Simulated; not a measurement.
Relaxed-ion elastic tensor of Nb2O5 in space group C2/c (No. 15; Nb on 8f, O on 8f, O on 4e, O on 8f) in GPa (Voigt order), DFT-r²SCAN with PAW potentials; density 5.22 g/cm³, 12.07 Å³ per atom.

```csv
,1,2,3,4,5,6
1,300,97.7,81.6,0.0,-28.9,0.0
2,97.7,208,78.1,0.0,-21.9,0.0
3,81.6,78.1,173,0.0,-30.8,0.0
4,0.0,0.0,0.0,86.3,0.0,-10.1
5,-28.9,-21.9,-30.8,0.0,51.5,0.0
6,0.0,0.0,0.0,-10.1,0.0,54.8
```

**Question.** Is the crystal mechanically stable?

**Answer.** Yes: the smallest eigenvalue of C is 43.8 GPa.

**Question.** Work out the Voigt, Reuss and Hill averages.

**Answer.** K_V = 133, K_R = 110, K_H = 122; G_V = 66.8, G_R = 60.0, G_H = 63.4 GPa.

**Question.** Give Young's modulus, Poisson's ratio, Pugh's ratio and the universal anisotropy index.

**Answer.** E = 9KG/(3K + G) = 162 GPa; ν = 0.28; K/G = 1.92 (ductile by the Pugh limit of 1.75); A_U = 5G_V/G_R + K_V/K_R − 6 = 0.77.

**Question.** Estimate the sound speeds and the Debye temperature.

**Answer.** v_l = √((K + 4G/3)/ρ) = 6280 m/s, v_t = √(G/ρ) = 3480 m/s, mean 3880 m/s; Θ = (h/k)(3n/4πV)^(1/3) v_m = 504 K.

**Question.** Solve the Christoffel equation for the three sound speeds along x, y, z.

**Answer.** Eigenvalues of C_ijkl n_j n_l equal ρv². In km/s, slowest first: x 3.04, 3.24, 7.63; y 3.15, 4.14, 6.30; z 2.91, 4.07, 5.88.

**Question.** How much does each axis shrink under pressure?

**Answer.** Linear compressibilities β_i = Σ_j S_ij (j = 1 to 3): x 1.6, y 2.8, z 4.6 per TPa.

The first step of the workflow began from a Materials Project structure, measured or hypothetical; the Crystallography Open Database files this formula in space group No. 15, but the cells were not matched. Its standing as an ambient phase is unchecked. Symmetry was held in the r²SCAN relaxation; whether a distortion lowers the energy is not shown. The run is not spin-polarised.

Potentials: the earlier of the program's two PAW sets. The files were generated under PBE; for other functionals the program regenerates the frozen cores, and for LDA and PBEsol the local potential too.
